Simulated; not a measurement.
FeSi in space group P2_13 (No. 198; Fe on 4a, Si on 4a) at seven volumes, DFT-PBE with PAW potentials, atoms relaxed at each in a fixed cubic cell. One row is withheld.

| V (Å³/atom) | P (GPa) |
|---|---|
| 10.010 | 25.70 |
| 10.340 | 15.63 |
| 10.670 | 7.14 |
| 11.000 | 0.00 |
| 11.330 | -5.99 |
| 11.660 | -10.98 |
| 11.990 | ? |

Fit the shown pressures and predict the withheld one.

Third-order Birch–Murnaghan: P = (3/2)B₀(x^(7/2) − x^(5/2))[1 + (3/4)(B′ − 4)(x − 1)] with x = (V₀/V)^(2/3). Least squares on the six rows gives V₀ = 11.001 Å³/atom, B₀ = 217.2 GPa, B′ = 4.79. At V = 11.990, x = 0.9442 and P = -15.22 GPa. The run itself gave -15.11 GPa.

The PBE relaxation kept the symmetry of its start. The workflow began spin-polarised and lost its moments, and the runs at the other volumes were given no starting moments. The curve is thus that of non-magnetic FeSi; a ferromagnetic state at the expanded volumes was not tried.

Potentials: the later of the program's two PAW sets.
